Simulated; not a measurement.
Relaxed-ion elastic tensor of Si in space group Cmcm (No. 63; Si on 8f, Si on 8f, Si on 8f) in GPa (Voigt order), PBEsol (plane waves, PAW); density 2.16 g/cm³, 21.56 Å³ per atom.

```tsv
	1	2	3	4	5	6
1	158	39.7	38.9	0.0	0.0	0.0
2	39.7	196	45.2	0.0	0.0	0.0
3	38.9	45.2	140	0.0	0.0	0.0
4	0.0	0.0	0.0	33.6	0.0	0.0
5	0.0	0.0	0.0	0.0	36.8	0.0
6	0.0	0.0	0.0	0.0	0.0	47.0
```

### Question
Is the crystal mechanically stable?

### Answer
Yes: the smallest eigenvalue of C is 33.6 GPa.

### Question
Work out the Voigt, Reuss and Hill averages.

### Answer
K_V = 82.4, K_R = 80.9, K_H = 81.7; G_V = 48.2, G_R = 44.9, G_H = 46.5 GPa.

### Question
Give Young's modulus, Poisson's ratio, Pugh's ratio and the universal anisotropy index.

### Answer
E = 9KG/(3K + G) = 117 GPa; ν = 0.26; K/G = 1.76 (near the Pugh limit of 1.75, no verdict); A_U = 5G_V/G_R + K_V/K_R − 6 = 0.39.

### Question
Estimate the sound speeds and the Debye temperature.

### Answer
v_l = √((K + 4G/3)/ρ) = 8150 m/s, v_t = √(G/ρ) = 4640 m/s, mean 5160 m/s; Θ = (h/k)(3n/4πV)^(1/3) v_m = 551 K.

### Question
Solve the Christoffel equation for the three sound speeds along x, y, z.

### Answer
Eigenvalues of C_ijkl n_j n_l equal ρv². In km/s, slowest first: x 4.13, 4.66, 8.56; y 3.94, 4.66, 9.52; z 3.94, 4.13, 8.04.

### Question
How much does each axis shrink under pressure?

### Answer
Linear compressibilities β_i = Σ_j S_ij (j = 1 to 3): x 4.3, y 3.1, z 5.0 per TPa.

The workflow started from a Materials Project entry (that database holds measured and hypothetical structures alike); the Crystallography Open Database copy checked does not list it. It is not the phase usual at ambient conditions (space group No. 227). Symmetry was held in the PBEsol relaxation; its stability against distortions is not shown here.

Potentials: the earlier of the program's two PAW sets. The files were generated under PBE; for other functionals the program regenerates the frozen cores, and for LDA and PBEsol the local potential too.
